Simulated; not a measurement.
Screening note. The energy that a pulse needs to warm a small volume, and the thermal time constant, scale with heat capacity per volume.

The reference row is MgO. A cube of 20 nm edge is warmed by 100 K from 300 K, with the heat capacity held at its 300 K value. All rows have a gap.

Levels of theory: C_V, highest phonon, zero-point energy, vibrational entropy: PBE, harmonic phonons over the whole zone; volume per atom: PBE, relaxed cell.

Runs started from generated or typed cells of the structure named: cubic BN; GaN; AlN. The MgO run started from a generated cinnabar-type cell, which relaxed to rock salt. Over 15 meV/atom above the lowest phase of their formula at hand: cubic BN (60 meV/atom, r²SCAN without a dispersion term, against a layered phase, so the true order is left open), AlN (24 meV/atom, r²SCAN). Magnetic at some levels of our runs and not at others: FeSi. Run without spin polarisation: FeSi. Spin–orbit coupling is left out unless named.

The figures follow from the printed values by these rules: share of the Dulong–Petit value = C_V/24.94; C per volume = C_V/(0.6022 V); energy = C per volume × edge³ × ΔT, with 1 nm³ = 10⁻²¹ cm³.

```csv
crystal,C_V at 300 K (J/(K·mol of atoms)),V (Å³/atom),highest phonon (cm⁻¹),zero-point energy (meV/atom),vibrational entropy at 300 K (J/(K·mol of atoms)),share of 3R (%),C per volume (J/(K·cm³)),energy (fJ)
Be2C (Fm-3m),12.9,6.76,961,114,6.6,?,?,?
cubic BN,8.3,5.95,1262,156,3.5,33,2.316,1.9
GaN (zinc blende),18.1,11.76,691,74,17.0,73,2.556,2.0
FeSi (P2₁3),20.8,11.00,479,56,19.3,?,?,?
AlN (zinc blende),15.5,10.67,868,95,10.6,?,?,?
"MgO (rock salt), reference",19.0,9.62,678,70,14.7,76,3.280,2.6
LiNbO3,19.3,10.90,858,66,18.6,77,2.940,2.4
```

Question: Complete the blanks.

Answer: 
- FeSi: share of 3R: 100 × 20.8/24.94 = 83 %; heat capacity per volume: 20.8/(0.6022 × 11.00) = 3.140 J/(K·cm³); energy: 3.140 × 20³ × 100 × 10⁻⁶ = 2.5 fJ.
- AlN: share of 3R: 100 × 15.5/24.94 = 62 %; heat capacity per volume: 15.5/(0.6022 × 10.67) = 2.412 J/(K·cm³); energy: 2.412 × 20³ × 100 × 10⁻⁶ = 1.9 fJ.
- Be2C: share of 3R: 100 × 12.9/24.94 = 52 %; heat capacity per volume: 12.9/(0.6022 × 6.76) = 3.169 J/(K·cm³); energy: 3.169 × 20³ × 100 × 10⁻⁶ = 2.5 fJ.

Ranking by heat capacity per volume, lowest first: cubic BN (2.316 ± 0.12) ≈ AlN (2.412 ± 0.13) ≈ GaN (2.556 ± 0.14), LiNbO3 (2.940 ± 0.16) ≈ FeSi (3.140 ± 0.17) ≈ Be2C (3.169 ± 0.17) ≈ MgO (3.280 ± 0.18). The ± follows from allowances picked for this note (C_V 2 %, volume per atom 4 %, 3 % for the model), carried to first order and added in quadrature; ≈ joins neighbours closer than their two ± added in quadrature. 4 of the 6 others clearly beat the reference on this figure.

Constant-volume harmonic values; C_P is higher, by little in stiff crystals and by several percent in soft ones. Where several phases of a formula are at hand, those over 0.1 eV/atom above the lowest were not drawn (by r²SCAN where it compared them, else by the largest value; a layered or molecular lowest phase counts only with a dispersion term); other phases could lie lower still. The rows are a sample and no shortlist: familiar crystals first, some related and some not, whatever their agreement with measurement; tables with many equal figures were not kept. Limits of the draw: crystals with a gap; no unfamiliar magnets, and cubic perovskites only if shown or known to be stable. As a rule kept out of such tables: 4f compounds, open-shell compounds run without a Hubbard term, cells found unstable in the tests at hand, cells close to a higher symmetry, and runs set to a pressure or over 12 % in volume from the crystal's fullest run.
